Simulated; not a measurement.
Mn2C: balancing the decomposition

Method: DFT PBE, scalar-relativistic, plane waves, PAW. All cells share a 420 eV cutoff and Γ-centred k meshes spaced at most about 0.3 Å⁻¹ (about 0.25 or finer for metals, 2π included). Spin is collinear.

The zero of energy is the elements' standard structures at the same level; no fitted shifts are applied.

These are static total energies at zero pressure. The reference form of C is held partly by dispersion forces, which this level lacks. Another magnetic order may lie lower.

A trial structure of Mn2C (reached from: Hg2Rh type (P4/mmm); relaxed: space group P4/mmm (No. 123), a = 3.424 Å, c = 2.544 Å) has a formation energy of 0.404 eV/atom. At its composition the lowest mixture among the elements and 4 reference phases computed alike (others may be missing) consists of these:

```csv
phase,source,ΔE_f (eV/atom)
C (solid),element,0.000
Mn23C6 (Fm-3m),Materials Project,-0.082
```

Q: Write the balanced decomposition and find its energy per atom, per formula unit and per mole of formula units.

A: Balancing Mn and C gives 23 Mn2C → 11 C + 2 Mn23C6. The left side holds 69 atoms, and the products take 11/69 (C) and 58/69 (Mn23C6) of them. The mixture therefore lies at 11/69 × (0.000) + 58/69 × (-0.082) = -0.069 eV/atom. The reaction energy is -0.069 − (0.404) = -0.473 eV/atom. Times 3 atoms that is -1.419 eV per Mn2C, and times 96.485 it is -137 kJ per mole of Mn2C. Decomposition is downhill, so the trial structure is unstable against this mixture.
